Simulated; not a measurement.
**Is this ZrC2 stable against decomposition?**

Computed with an electronic-structure code, DFT PBE, scalar-relativistic, plane waves, PAW. All cells share a 420 eV cutoff and Γ-centred k meshes spaced at most about 0.3 Å⁻¹ (about 0.25 or finer for metals, 2π included). No spin polarisation.

The zero of energy is the elements' standard structures at the same level; no fitted shifts are applied.

All energies are static (0 K, no zero-point motion). The reference form of C is held partly by dispersion forces, which this level lacks.

The competitors are the elements and 2 reference phases of this chemical system (from databases or known types: Zr10C9, ZrC), relaxed at the same level; other known phases may be missing.

The candidate was reached from: random cell.

```cif
data_structure
_symmetry_space_group_name_H-M 'P 1'
_symmetry_Int_Tables_number 1
_cell_length_a 4.5962
_cell_length_b 4.5962
_cell_length_c 4.5962
_cell_angle_alpha 35.311
_cell_angle_beta 35.311
_cell_angle_gamma 35.311
_cell_volume 28.98
loop_
_atom_site_label
_atom_site_type_symbol
_atom_site_fract_x
_atom_site_fract_y
_atom_site_fract_z
_atom_site_occupancy
Zr1 Zr 0.00000 0.00000 0.00000 1
C1 C 0.18521 0.18521 0.18521 1
C2 C 0.81478 0.81478 0.81478 1
```

The lowest competing mixture at this composition:

```
phase      space group         source  share of atoms  ΔE_f (eV/atom)
    C                -        element          0.3333         -0.0002
  ZrC  Fm-3m (No. 225)  textbook type          0.6667          -0.858
```

The lowest database cell of C (-0.0002) lies slightly below the reference, hence the non-zero entry.

Q: What are the hull's energy here, the candidate's formation energy and its margin?

A: The hull lies at -0.572 eV/atom, the weighted sum of the last column. The candidate has 0.363 eV/atom, which is 0.93 eV/atom above it (0.94 eV/atom from unrounded values). The candidate matches no cell in the subsets of the Crystallography Open Database and the Materials Project at hand. The margin is far too high for a likely synthesis. It holds C–C nets (shortest 1.68 Å).
